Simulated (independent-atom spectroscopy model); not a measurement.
# NdSi₂Pd₂: electron backscattering and penetration

Material: NdSi₂Pd₂, density 7.855 g/cm³ (from a cell in the Crystallography Open Database). Simulated by single-scattering Monte Carlo in a thick homogeneous target (6000 tracks per energy, so values carry statistical noise): Dirac partial-wave elastic cross sections of free atoms and continuous slowing down by the Joy-Luo formula, without straggling or secondary electrons. Tracks are followed down to 3 % of the beam energy or 100 eV, whichever is larger.

Beam tilt 0° from the normal.

| beam (keV) | backscatter coefficient | mean exit energy / beam energy | depth holding 99 % of tracks (nm) | median deposition depth (nm) | radius holding 90 % of exits (nm) |
| --- | --- | --- | --- | --- | --- |
| 3 | 0.36 | 0.72 | 66 | 19 | 30 |
| 7 | 0.37 | 0.72 | 220 | 67 | 110 |
| 20 | 0.38 | 0.73 | 1200 | 350 | 660 |

Run: 1.1 s of CPU time on 1 thread of Intel(R) Xeon(R) Processor @ 2.60GHz (shared host), peak memory 0.87 GiB.
